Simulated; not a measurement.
Bi₂VSe₄:
```yaml
crystal:
  lattice:
    - [4.03996, 0.00000, 0.00000]
    - [-2.01998, 3.49871, 0.00000]
    - [0.00000, 0.00000, 46.00000]
  atoms:
    - { symbol: Se, position: [0.00000, 0.00000, 0.60850] }
    - { symbol: Bi, position: [0.66667, 0.33333, 0.42601] }
    - { symbol: Se, position: [0.66667, 0.33333, 0.52950] }
    - { symbol: Bi, position: [0.33333, 0.66667, 0.57399] }
    - { symbol: Se, position: [0.33333, 0.66667, 0.47050] }
    - { symbol: V, position: [0.00000, 0.00000, 0.50000] }
    - { symbol: Se, position: [0.00000, 0.00000, 0.39150] }
```
The run is spin-polarised; directions of the spins, atom by atom: 0 0 0 0 0 ↑ 0.
Free-standing layer in the xy plane with vacuum along z and no interaction between images.

Relaxed with r²SCAN+D4. Special points in fractions of this cell's reciprocal vectors: Γ (0.000, 0.000, 0.000); M (0.500, 0.000, 0.000); K (0.333, 0.333, 0.000).

Problem. List the band energies nearest the valence-band maximum at these points for plane-wave PAW r²SCAN+D4.

Solution. In eV from the valence-band maximum; about four levels below and three above (degenerate sets whole), none deeper than 8.9 eV; points with the same levels are listed once.

```
k                            below                above
---  -----------------------------  -------------------
Γ ↑        -1.25 -0.57 -0.57 -0.26       0.58 1.26 1.26
M ↑        -1.99 -0.73 -0.29 -0.28       1.22 1.30 1.65
K ↑  -2.11 -2.11 -0.62 -0.19 -0.19       1.67 1.67 1.99
Γ ↓        -1.90 -1.64 -1.64 -1.26  0.66 1.35 1.43 1.43
M ↓        -2.60 -2.45 -2.30 -1.94       1.35 1.37 2.03
K ↓  -3.03 -3.03 -2.60 -1.95 -1.95       1.85 1.87 1.87
```

Space group P-3m1 (MnBi2Te4-type). The layer was typed in or built on a layer type; whether it exists free-standing was not checked. The cell was relaxed with r²SCAN+D4 under the symmetry of its start; its stability against distortions is not shown here. The final state is ferromagnetic, the only order run, not a proven ground state. The cell computed holds one magnetic atom, so no antiferromagnetic order was within reach. Other orbital occupations within this spin state were not tried. No Hubbard U is applied. Spin–orbit coupling is left out wherever it is not named.

Potentials: the later of the program's two PAW sets.
